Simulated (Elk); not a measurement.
An Elk run on VRe with settings drawn from a wide range, so not all are converged; totals and levels move with the basis, and no second program has checked them. The calculation used DFT, LDA (Perdew-Zunger), all-electron APW+lo, Dirac cores, scalar-relativistic bands with second-variational spin-orbit coupling (Elk 11.2.3 with local patches). Elk's input is in atomic units.

Command: `OMP_NUM_THREADS=1 elk` The run took 0.03 s on 1 thread of Arm Neoverse N1 (shared host), peak memory 0.04 GiB.

```
tasks
  0
  110
  115
  21
  33
  43
  53

xctype
  2

rgkmax
  7.5

gmaxvr
  12

lmaxapw
  8

lmaxo
  7

lmaxi
  4

nrmtscf
  1

nempty
  4

epspot
  1e-06

epsengy
  0.0001

maxscl
  100

swidth
  0.002

stype
  3

lradstp
  4

mixtype
  1

hmaxvr
  6

tforce
  .false.

autolinengy
  .true.

spinorb
  .true.

sppath
  './'

avec
  2.86264528931 -4.13220364284 0.00000000000
  2.86264528931 4.13220364284 0.00000000000
  0.00000000000 0.00000000000 7.99461922497

atoms
  2
  'V.in'
  1
  0.500000000000 0.500000000000 0.500000000000   0.000 0.000 0.000
  'Re.in'
  1
  0.000000000000 0.000000000000 0.000000000000   0.000 0.000 0.000

ngridk
  9 9 5

plot1d
  9 30
  0.0000000000 0.0000000000 0.0000000000
  -0.5000000000 0.5000000000 0.0000000000
  -0.3699807720 0.6300192280 0.0000000000
  0.3699807720 0.3699807720 0.0000000000
  0.0000000000 0.0000000000 0.0000000000
  0.0000000000 0.0000000000 0.5000000000
  0.3699807720 0.3699807720 0.5000000000
  -0.3699807720 0.6300192280 0.5000000000
  -0.5000000000 0.5000000000 0.5000000000

plot3d
  0 0 0
  1 0 0
  0 1 0
  0 0 1
  14 14 22
```

Muffin-tin radii in the species files: V 1.58, Re 1.85 bohr.

Structure from Materials Project entry mp-1216229 (possibly hypothetical), not relaxed further.

Question: What does the run give?

Answer: It refused before any iteration.
```
Error(init0): requested spin-polarised run with spin-unpolarised
 exchange-correlation functional
```
